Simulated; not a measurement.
MoRh (P-6m2), the program, DFT, PBE, PAW with the program's default frozen-core files, scalar-relativistic.

Command: `dft run input.yaml --threads 1 --pin off --max-ram 3072MiB --backend cpu --events-out ev --progress --plain --runs-dir out`

```yaml
crystal:
  lattice:
    - [2.7954327564, 0.0, 0.0]
    - [-1.3977163782, 2.4209157816, 0.0]
    - [0.0, 0.0, 4.437367]
  atoms:
    - { symbol: Mo, position: [0.0, 0.0, 0.5], spin: 0.185 }
    - { symbol: Rh, position: [0.3333333333, 0.6666666667, 0.0], spin: 0.185 }
magnetization:
  spin_polarized: true
  initial_magnetization: 0.37
  spin_locking: { lock_magnetization: hard }
kpoints:
  mp_grid: { grid: [16, 16, 9] }
scf:
  occupations: { method: fixed }
  max_iter: 75
  lower_state_search: "off"
hamiltonian:
  xc: pbe
  pseudopotentials: { kind: paw }
output:
  forces: true
  stress: true
  eigenvalues: true
```

**Question.** How does this run end?

**Answer.** The input was rejected before any iteration. Fixed occupations need whole electron counts in each spin channel, which a fractional held moment doesn't give.
```
Error: inconsistent input (scf.occupations.method, magnetization.initial_magnetization): a σ = 0 step fill (method: fixed, or a smearing width below the step floor) with lock_magnetization: hard fills the spin channels independently at N_up = (N_el + M)/2 = 15.685 and N_down = (N_el − M)/2 = 15.315 (N_el = 31, M = 0.37) — both must be integers for a σ = 0 step fill; set magnetization.initial_magnetization to an odd integer, or use a smearing method with a finite width, such as fermi_dirac
```

Timing: the run behind this (2 atoms in its input) lasted 0.05 s of wall time on one thread of Arm Neoverse V2, with a peak memory of 0.073 GiB. The host was shared with other jobs. The program was a development build.
